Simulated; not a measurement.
Consider the following.

CaS (rock salt)

```
CaS
1.0
    0.00000     2.84790     2.84790
    2.84790     0.00000     2.84790
    2.84790     2.84790     0.00000
Ca S
1 1
Direct
  0.00000   0.00000   0.00000
  0.50000   0.50000   0.50000
```

Equation-of-state scan: isotropic scaling of the cell above, V₀ being its volume. Symmetry pins the atoms to their sites.

These are r2SCAN (plane waves to 500 eV, PAW, scalar-relativistic) values and carry that method's errors. k mesh 11×11×11 (Γ-centred), Fermi-Dirac smearing 0.05 eV. The energy includes the smearing's −TS. Stress and pressure are positive under compression. CaS was relaxed with its symmetry unable to fall. ΔE is measured from the relaxed starting cell.

The scan covers V/V₀ from 0.940 to 1.060 in 11 points.

Problem. What is ΔE at V/V₀ = 0.940?

Solution. 17.7 meV/atom.

Problem. What is ΔE at V/V₀ = 1.060?

Solution. 14.4 meV/atom.

Problem. What pressure does the cell carry at V/V₀ = 0.940?

Solution. 4.31 GPa.

(Under strain, the slope of the energy per volume gives the stress and its curvature an elastic modulus.)
